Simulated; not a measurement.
Ta₂BN:
```cif
data_B3N3Ta6
_chemical_formula_sum 'Ta6 N3 B3'
_space_group_name_H-M_alt 'R-3m :H'
_space_group_IT_number 166
_space_group_name_Hall '-R 3 2"'
_cell_length_a 3.17033
_cell_length_b 3.17033
_cell_length_c 15.68970
_cell_angle_alpha 90.000
_cell_angle_beta 90.000
_cell_angle_gamma 120.000
loop_
_atom_site_label
_atom_site_type_symbol
_atom_site_symmetry_multiplicity
_atom_site_Wyckoff_symbol
_atom_site_fract_x
_atom_site_fract_y
_atom_site_fract_z
_atom_site_occupancy
Ta1 Ta 6 c 0.00000 0.00000 0.25358 1
N1 N 3 b 0.00000 0.00000 0.50000 1
B1 B 3 a 0.00000 0.00000 0.00000 1
```
(The calculation used a cell of 4 atoms; values per cell refer to that cell.)

This is the r²SCAN-relaxed structure.

Task: All from plane-wave PAW r²SCAN, unless another level is named. Estimate the electronic character.

Result: metallic (no gap).

Task: Give the density of states at the Fermi level.

Result: 0.30 states/eV per atom (mean over ±0.08 eV).

Task: And the formation energy from the elements (no fitted shifts)?

Result: -0.90 eV/atom.

Task: Next, the gap with spin–orbit coupling?

Result: none (metallic).

The start of the workflow was typed in or built on a structure type; neither database checked (COD, Materials Project) lists it. Its standing as an ambient phase is unchecked. Symmetry was held in the r²SCAN relaxation; whether a distortion lowers the energy is not shown. The run is not spin-polarised. The references are the lowest solids computed at this level, not always the standard phases (solids in place of the gases). Scalar-relativistic: spin–orbit coupling is off unless named, which matters more the heavier the elements.

Potentials: the earlier of the program's two PAW sets. The files were generated under PBE; for other functionals the program regenerates the frozen cores, and for LDA and PBEsol the local potential too.
